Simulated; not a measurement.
Starting cell, Ti₂N (anti-rutile):

```
CELL_PARAMETERS angstrom
      4.86117     0.00000     0.00000
      0.00000     4.86117     0.00000
      0.00000     0.00000     2.97960
ATOMIC_POSITIONS crystal
  Ti 0.79698 0.20302 0.50000
  Ti 0.20302 0.79698 0.50000
  Ti 0.29698 0.29698 0.00000
  Ti 0.70302 0.70302 0.00000
  N  0.50000 0.50000 0.50000
  N  0.00000 0.00000 0.00000
```

The atoms are displaced by Q × the pattern below (from a DFPT mode at Γ, largest move 1; Q in Å), at fixed cell.

| atom | x | y | z |
|---|---|---|---|
| Ti1 | 0.000 | 0.000 | 1.000 |
| Ti2 | 0.000 | 0.000 | 1.000 |
| Ti3 | 0.000 | 0.000 | -1.000 |
| Ti4 | 0.000 | 0.000 | -1.000 |
| N5 | 0.000 | 0.000 | -0.935 |
| N6 | 0.000 | 0.000 | 0.935 |

Level of theory: LDA (plane waves to 420 eV, PAW, scalar-relativistic). k mesh 10×10×16 (Γ-centred), Fermi-Dirac smearing 0.05 eV. The energy includes the smearing's −TS. With partly filled bands, energies and forces of such displacements shift with the k mesh and the smearing. The PAW data are the program's earlier set. Ti2N is run without spin polarisation. Ti2N was relaxed with its symmetry unable to fall. ΔE is measured from the undisplaced structure. The last digit holds for this mesh only.

```json
[
 {"Q (Å)": "-0.180", "ΔE (meV/cell)": "932.1"},
 {"Q (Å)": "-0.150", "ΔE (meV/cell)": "660.1"},
 {"Q (Å)": "-0.120", "ΔE (meV/cell)": "429.1"},
 {"Q (Å)": "-0.090", "ΔE (meV/cell)": "withheld"},
 {"Q (Å)": "-0.060", "ΔE (meV/cell)": "109.4"},
 {"Q (Å)": "-0.030", "ΔE (meV/cell)": "27.5"},
 {"Q (Å)": "0.000", "ΔE (meV/cell)": "0.0"},
 {"Q (Å)": "0.030", "ΔE (meV/cell)": "27.5"},
 {"Q (Å)": "0.060", "ΔE (meV/cell)": "109.4"},
 {"Q (Å)": "0.090", "ΔE (meV/cell)": "withheld"},
 {"Q (Å)": "0.120", "ΔE (meV/cell)": "429.1"},
 {"Q (Å)": "0.150", "ΔE (meV/cell)": "660.1"},
 {"Q (Å)": "0.180", "ΔE (meV/cell)": "932.1"}
]
```

Problem. Fit an even polynomial form (powers 2, 4) to the given rows and predict ΔE at Q = -0.090.

Solution. Least squares on the 11 given rows: ΔE = (30620)·Q² + (-57200)·Q⁴, in meV/cell with Q in Å; root-mean-square residual 0.07 meV/cell. At -0.090 the fit gives 244.3 meV/cell; the calculation gives 244.2 meV/cell, so the interpolation is off by 0.1 (+0.0 %). The quadratic term alone would give 248.0 meV/cell.

(A displaced cell: forces are minus the slopes of the energy, force constants its curvatures, and phonons follow from these.)
